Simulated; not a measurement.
Fe:
```yaml
crystal:
  lattice:
    - [-1.39290, 1.39290, 1.39290]
    - [1.39290, -1.39290, 1.39290]
    - [1.39290, 1.39290, -1.39290]
  atoms:
    - { symbol: Fe, position: [0.00000, 0.00000, 0.00000] }
```

Relaxed with PBEsol. The run started spin-polarised and ended ferromagnetic. Special points in fractions of this cell's reciprocal vectors: Γ (0.000, 0.000, 0.000); H (0.500, -0.500, 0.500); N (0.000, 0.000, 0.500); P (0.250, 0.250, 0.250).

Problem. List the band energies nearest the Fermi level at these points for the unnamed program at the PBEsol level (PAW).

Solution. In eV from the Fermi level; about four levels below and three above (degenerate sets whole), none deeper than 8.9 eV; … stands for higher levels left out; points with the same levels are listed once.

| k | below | above |
|---|---|---|
| Γ ↑ | -2.42 -2.42 -2.42 -1.05 -1.05 | … |
| H ↑ | -5.20 -5.20 | 0.23 0.23 0.23 |
| N ↑ | -5.28 -3.61 -0.99 -0.84 | 0.33 0.53 … |
| P ↑ | -3.46 -3.46 -3.46 -0.80 -0.80 | … |
| Γ ↓ | -8.67 -0.61 -0.61 -0.61 | … |
| H ↓ | -3.49 -3.49 | 2.31 2.31 2.31 |
| N ↓ | -4.05 -1.99 | 0.55 1.40 1.81 |
| P ↓ | -2.13 -2.13 -2.13 | 1.86 1.86 … |

Space group Im-3m (bcc (W type)). The cell was relaxed with PBEsol under the symmetry of its start. Spin order of the final state: ferromagnetic, chosen from 3 collinear starts compared on coarse meshes (ties went to the first, and starts can fall back to one state), not a proven ground state. Textbook magnetic order: ferromagnetic.

Potentials: the later of the program's two PAW sets.
